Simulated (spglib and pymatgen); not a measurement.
Film: Al2ZnSe4, I-4 (No. 82), a = b = 5.5659 Å, c = 10.9134 Å, α = β = γ = 90.00°.

Substrate: TiO2, P4₂/mnm (No. 136), a = b = 4.5998 Å, c = 2.9592 Å, α = β = γ = 90.00°; face (001).

**Question.** How well do low-index faces of Al2ZnSe4 match TiO2 (001)? Give a small common cell within about 3 % in length and 1 % in angle.

**Answer.** Several could match; the one computed here: lattice matching after Zur and McGill, cells up to 250 Å², about 3 % in length and 1 % in angle, strain as put on the film; geometry alone, chemistry at the interface ignored.

| film face | film meshes | substrate meshes | area (Å²) | side 1 (Å) | side 2 (Å) | angle (°) | strain 1 (%) | strain 2 (%) |
|---|---|---|---|---|---|---|---|---|
| (001) | none | – | – | – | – | – | – | – |
| (100) | none | – | – | – | – | – | – | – |
| (110) | 5 | 10 | 211.6 | 13.01 | 16.58 | 78.7 | +0.0 | -1.5 |
| (101) | none | – | – | – | – | – | – | – |

TiO2: Structure: Materials Project mp-2657, relaxed with DFT.

The structure is the DFT-relaxed one (GGA, GGA+U or r2SCAN) of Materials Project entry mp-7907. Analysis: spglib and pymatgen, 0.01 Å.
